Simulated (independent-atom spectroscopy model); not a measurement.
# SmAl₃: photoelectron survey

Material: SmAl₃, density 4.698 g/cm³ (from a DFT-relaxed cell). Simulated survey. Each area is atoms × Dirac-Hartree-Slater cross section × dipole angular factor (unpolarised light) × TPP-2M mean free path, with flat transmission and tabulated elemental binding energies, so there are no chemical shifts. The TPP-2M gap parameter is set to 0, which shortens the paths if the solid is an insulator. At this photon energy non-dipole terms are ignored and TPP-2M is extrapolated. Listed are full shells bound by more than 14 eV, with kinetic energy above 150 eV and area above 1 % of the strongest (a doublet is listed only if both partners pass the cuts on binding and kinetic energy, and then whole if its stronger partner passes 1 %); Auger lines and the 2s levels of N, O and F are left out, and shallow levels are bands in real solids.

Conditions: photon energy 5414.7 eV, 60° between source and analyser.

Peaks as binding energy (eV) (assignment, relative intensity): 21.3 (Sm 5p, 5.2), 37.4 (Sm 5s, 2.3), 72.6 (Al 2p, 1.5), 117.8 (Al 2s, 7.7), 129.0 (Sm 4d, 23.2), 247.4 (Sm 4p3/2, 23.5), 265.6 (Sm 4p1/2, 13.1), 347.2 (Sm 4s, 12.7), 1083.4 (Sm 3d5/2, 64.2), 1110.9 (Sm 3d3/2, 46.6), 1419.8 (Sm 3p3/2, 90.1), 1541.0 (Sm 3p1/2, 47.9), 1559.0 (Al 1s, 100.0), 1723.0 (Sm 3s, 39.3).

Question: How do the shares of the listed intensity compare with the atomic fractions?

Answer: Sm: 77.1 % of the intensity, 25.0 % of the atoms; Al: 22.9 % of the intensity, 75.0 % of the atoms. Subshell cross sections and mean free paths differ from peak to peak.
